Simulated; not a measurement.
RbNdSe$_{2}$:
```
RbNdSe2
1.0
    2.18458     1.26127     7.93058
   -2.18458     1.26127     7.93058
    0.00000    -2.52253     7.93058
Se Nd Rb
2 1 1
Direct
  0.23304   0.23304   0.23304
  0.76696   0.76696   0.76696
  0.50000   0.50000   0.50000
  0.00000   0.00000   0.00000
```
Starting moments (μB, in the order of the atoms Se Se Nd Rb): -0.1 -0.1 3.1 0.0.

Relaxed with r²SCAN. Special points in fractions of this cell's reciprocal vectors: Γ (0.000, 0.000, 0.000); T (0.500, 0.500, 0.500); H2 (0.816, 0.184, 0.500); H0 (0.500, -0.184, 0.184); L (0.500, 0.000, 0.000); S0 (0.342, -0.342, 0.000); S2 (0.658, 0.000, 0.342); F (0.500, 0.000, 0.500).

Question: List the band energies nearest the valence-band maximum at these points for DFT-r²SCAN with PAW potentials.

Answer: In eV from the valence-band maximum; about four levels below and three above (degenerate sets whole), none deeper than 8.9 eV; points with the same levels are listed once.

```
k                             below                above
----  -----------------------------  -------------------
Γ ↑         -0.66 -0.32 -0.12 -0.12       1.99 2.04 2.04
T ↑   -0.74 -0.74 -0.66 -0.20 -0.20       1.82 2.00 2.00
H2 ↑        -0.71 -0.64 -0.53 -0.51       1.54 1.55 1.59
L ↑         -0.97 -0.75 -0.35 -0.23       1.53 1.62 1.70
S0 ↑        -0.70 -0.64 -0.53 -0.51       1.54 1.55 1.59
F ↑         -0.94 -0.75 -0.16 -0.15       1.54 1.67 1.71
Γ ↓     -1.34 -1.34 -0.24 0.00 0.00       2.94 3.38 3.38
T ↓   -1.29 -1.29 -0.95 -0.10 -0.10  2.90 3.25 3.35 3.35
H2 ↓        -1.43 -0.93 -0.93 -0.67       2.97 2.98 3.02
L ↓         -1.10 -1.01 -0.78 -0.49  2.96 3.02 3.12 3.13
S0 ↓        -1.45 -0.95 -0.92 -0.66       2.97 2.98 3.02
F ↓         -1.19 -1.17 -0.44 -0.39       2.87 2.97 3.05
```

Space group R-3m. The workflow started from an entry of the Crystallography Open Database (COD, 153 K). Its standing as an ambient phase is unchecked. The r²SCAN relaxation kept the symmetry of its start; whether a distortion lowers the energy is not shown. Magnetic state: ferromagnetic, the only order run, not a proven ground state. The cell computed holds one magnetic atom, so no antiferromagnetic order was within reach. Caveat: open 4f shells can settle in a state that is not the lowest. Other orbital occupations within this spin state were not tried. No Hubbard U is applied. Point labels and valley counts follow the cell and symmetry of the run, lower than the named group. Spin–orbit coupling is left out wherever it is not named.

Potentials: the later of the program's two PAW sets.
